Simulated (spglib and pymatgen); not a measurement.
As₂Pt: one structure

```
CELL_PARAMETERS angstrom
      6.00835     0.00000     0.00000
      0.00000     6.00835     0.00000
      0.00000     0.00000     6.00835
ATOMIC_POSITIONS crystal
  As 0.38409 0.38409 0.38409
  As 0.61591 0.61591 0.61591
  As 0.11591 0.61591 0.88409
  As 0.88409 0.38409 0.11591
  As 0.88409 0.11591 0.61591
  As 0.11591 0.88409 0.38409
  As 0.61591 0.88409 0.11591
  As 0.38409 0.11591 0.88409
  Pt 0.00000 0.00000 0.00000
  Pt 0.50000 0.00000 0.50000
  Pt 0.50000 0.50000 0.00000
  Pt 0.00000 0.50000 0.50000
```

### Question
Give the reciprocal lattice vectors (with 2π) and the volume of the Brillouin zone.

### Answer
rows in 1/Å:
```
1.0457  0.0000  0.0000
0.0000  1.0457  0.0000
0.0000  0.0000  1.0457
```

Zone volume 1.144 Å⁻³.

### Question
Reduce the Γ-centred 6×6×6 Monkhorst–Pack mesh by symmetry and time reversal: how many points are left?

### Answer
24 of 216.

Coordinates from mp-2513 of the Materials Project (computed, not measured). By spglib and pymatgen, symprec 0.01 Å.
